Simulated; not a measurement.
A geometry of ScF$_{3}$ away from equilibrium: step 29 of the relaxation of a randomly generated symmetric cell of ScF3 (space group No. 75). The numbers are results of PBEsol (plane waves to 420 eV, PAW, scalar-relativistic), not measurements. Γ-centred k-mesh 6×6×3 on the run's cell (coarser than for final values), Fermi–Dirac smearing 0.05 eV.

```yaml
crystal:
  lattice:
    - [5.59187, 0.00000, 0.00000]
    - [0.00000, 5.59187, 0.00000]
    - [0.00000, 0.00000, 4.02889]
  atoms:
    - { symbol: F, position: [0.25000, 0.75000, 0.49547] }
    - { symbol: F, position: [0.75000, 0.25000, 0.49547] }
    - { symbol: F, position: [0.25000, 0.25000, 0.49547] }
    - { symbol: F, position: [0.75000, 0.75000, 0.49547] }
    - { symbol: F, position: [0.00000, 0.50000, 0.99513] }
    - { symbol: F, position: [0.50000, 0.00000, 0.99513] }
    - { symbol: Sc, position: [0.00000, 0.50000, 0.49502] }
    - { symbol: Sc, position: [0.50000, 0.00000, 0.49502] }
```

Which atoms carry the largest force, and which way does it point?

No atom: all forces are below 0.005 eV/Å; only the cell is out of equilibrium.

What is the pressure?

+3.3 GPa, compression positive.

How far above the relaxed end point is this geometry?

0.01 eV/atom; the path ends in Pm-3m (No. 221) (ReO3 type).

No spin polarisation in the result.

The run could not lose the symmetry of its start.
